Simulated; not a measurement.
Al2O3:
```cif
data_Al12O18
_chemical_formula_sum 'Al12 O18'
_space_group_name_H-M_alt 'R-3c :H'
_space_group_IT_number 167
_space_group_name_Hall '-R 3 2"c'
_cell_length_a 4.77334
_cell_length_b 4.77334
_cell_length_c 13.01258
_cell_angle_alpha 90.000
_cell_angle_beta 90.000
_cell_angle_gamma 120.000
loop_
_atom_site_label
_atom_site_type_symbol
_atom_site_symmetry_multiplicity
_atom_site_Wyckoff_symbol
_atom_site_fract_x
_atom_site_fract_y
_atom_site_fract_z
_atom_site_occupancy
Al1 Al 12 c 0.00000 0.00000 0.14794 1
O1 O 18 e 0.30583 0.30583 0.25000 1
```
(The calculation used a cell of 10 atoms; values per cell refer to that cell.)

Relaxed at zero pressure with PBEsol in a plane-wave PAW code.

### Question
The volume is lowered by 6 % and shape and atoms relax at that volume. What pressure results, and how do the axes share the change?

### Answer
16.9 GPa; a -2.0 %, b -2.0 %, c -2.2 %; the energy rises by 26 meV/atom.

### Question
The gap sampled on the k-mesh is 6.04 eV before. And after?

### Answer
6.79 eV.

### Question
Give the new structure.

### Answer

Space group R-3c, hexagonal axes (No. 167); a = b = 4.6795 Å, c = 12.7274 Å, α = β = 90.00°, γ = 120.00°

| atom | site | symmetry | x | y | z |
|---|---|---|---|---|---|
| Al | 12c | 3. | 0.0000 | 0.0000 | 0.1480 |
| O | 18e | .2 | 0.3065 | 0.3065 | 0.7500 |

The phase is kept; no other phase was compared at this pressure.

The PBEsol relaxation kept the symmetry of its start.

Potentials: the earlier of the program's two PAW sets. The files were generated under PBE; for other functionals the program regenerates the frozen cores, and for LDA and PBEsol the local potential too.
